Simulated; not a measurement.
A comparison from first-principles data. The figure of merit zT = S²σT/(κ_e + κ_L) asks for a large power factor and a small lattice thermal conductivity.

The yardstick is Si. n-type doping of 1e20 cm⁻³, T = 300 K, cubic crystals. Assumed for all rows: τ = 5 fs, κ_L = 3 times the amorphous limit, Lorenz number 2.0×10⁻⁸ WΩ/K².

Computed with a plane-wave PAW program. gap, Seebeck coefficient, power factor at 10 fs: PBEsol, rigid bands, constant relaxation time, 300 K; conductivity mass, dilute limit: PBEsol, conductivity mass at 300 K from full bands, harmonic mean over directions; summed sound speed, volume per atom: r²SCAN, elastic tensor and relaxed cell. Band-transport values of all rows: cell and atoms relaxed with PBEsol.

Runs started from generated or typed cells of the structure named: AlP (for some of its values); AlAs (for some of its values); Si (for some of its values). Run without spin polarisation: FeS2. Spin–orbit coupling is left out unless named; in separate runs it moves the gap by AlAs −0.10 eV (r²SCAN), Li2Se −0.12 eV (r²SCAN); it moves the gap of CdF2 by under 0.05 eV.

| crystal | E_g (eV) | S (μV/K) | power factor at 10 fs (μW/(cm·K²)) | conductivity mass, dilute limit (mₑ) | v_l + 2v_t (km/s) | V (Å³/atom) |
|---|---|---|---|---|---|---|
| Li2S (anti-fluorite) | 3.20 | −109 | 8.20 | 0.40 | 16.6 | 15.35 |
| AlP (zinc blende) | 1.45 | −99 | 7.84 | 0.33 | 17.6 | 20.56 |
| CdF2 (fluorite) | 2.95 | −53 | 1.94 | 0.38 | 9.6 | 13.04 |
| AlAs (zinc blende) | 1.34 | −99 | 7.99 | 0.33 | 13.0 | 22.88 |
| Si (diamond type), reference | 0.46 | −134 | 16.8 | – | 19.9 | 20.17 |
| FeS2 (Pa-3) | 0.23 | −49 | 1.62 | – | 19.0 | 13.14 |
| Li2Se (anti-fluorite) | 2.82 | −104 | 7.96 | 0.38 | 11.3 | 17.87 |

Definitions used: power factor = value at 10 fs × τ/10 fs; σ = power factor/S²; κ = 3 × 0.5567 (v_l + 2v_t)/V^(2/3) + LσT, with LσT = 6.0×10⁻⁴ σ; zT = 0.03 × power factor/κ in these units.

Q: From the table, find power factor, σ, κ and zT for FeS2.

A: 
power factor: 1.62 × 5/10 = 0.8100 μW/(cm·K²); σ = 10⁶ × 0.8100/(−49)² = 337.4 S/cm; κ = 3 × 0.5567 × 19.0/13.14^(2/3) + 6.0×10⁻⁴ × 337.4 = 5.901 W/(m·K); zT = 0.03 × 0.8100/5.901 = 0.004.

Q: Which order results for zT (highest first)?

A: The same steps for every row:

```tsv
crystal	power factor (μW/(cm·K²))	σ (S/cm)	κ total (W/(m·K))	zT
Li2S (anti-fluorite)	4.100	345.1	4.696	0.026
AlP (zinc blende)	3.920	400	4.157	0.028
CdF2 (fluorite)	0.9700	345.3	3.101	0.009
AlAs (zinc blende)	3.995	407.6	2.938	0.041
Si (diamond type), reference	8.400	467.8	4.766	0.053
FeS2 (Pa-3)	0.8100	337.4	5.901	0.004
Li2Se (anti-fluorite)	3.980	368.0	2.982	0.040
```

Ranking by zT, highest first: Si (0.053 ± 0.0093), AlAs (0.041 ± 0.0071) ≈ Li2Se (0.040 ± 0.0070), AlP (0.028 ± 0.0050) ≈ Li2S (0.026 ± 0.0046), CdF2 (0.009 ± 0.0016), FeS2 (0.004 ± 0.00073). The ± follows from allowances picked for this note (Seebeck coefficient 5 %, power factor at 10 fs 15 %, summed sound speed 3 %, volume per atom 1 %, 10 % for the model), carried to first order and added in quadrature; ≈ joins neighbours closer than their two ± added in quadrature. At the edge of that rule, so that a last digit could turn the call: Si and AlAs. 0 of the 6 others clearly beat the reference on this figure.

τ and κ_L are assumptions, so zT ranks band structures and softness and predicts no measured value: such a κ_L supposes heavy alloying or nanostructuring, and stiff single crystals conduct many times more. Whether the doping can be reached is untested. Where several phases of a formula are at hand, those over 0.1 eV/atom above the lowest were not drawn (by r²SCAN where it compared them, else by the largest value; a layered or molecular lowest phase counts only with a dispersion term); other phases could lie lower still. Rows were sampled with a lean to familiar crystals, related or not, whatever their agreement with measurement; tables with many equal figures were not kept. Limits of the draw: cubic crystals, gap of 0.15 to 3.5 eV, |S| over 40 μV/K, heavy elements only with spin–orbit coupling; no unfamiliar magnets, and cubic perovskites only if shown or known to be stable. As a rule kept out of such tables: 4f compounds, open-shell compounds run without a Hubbard term, cells found unstable in the tests at hand, cells close to a higher symmetry, and runs set to a pressure or over 12 % in volume from the crystal's fullest run. A dash marks a value that is not given here.
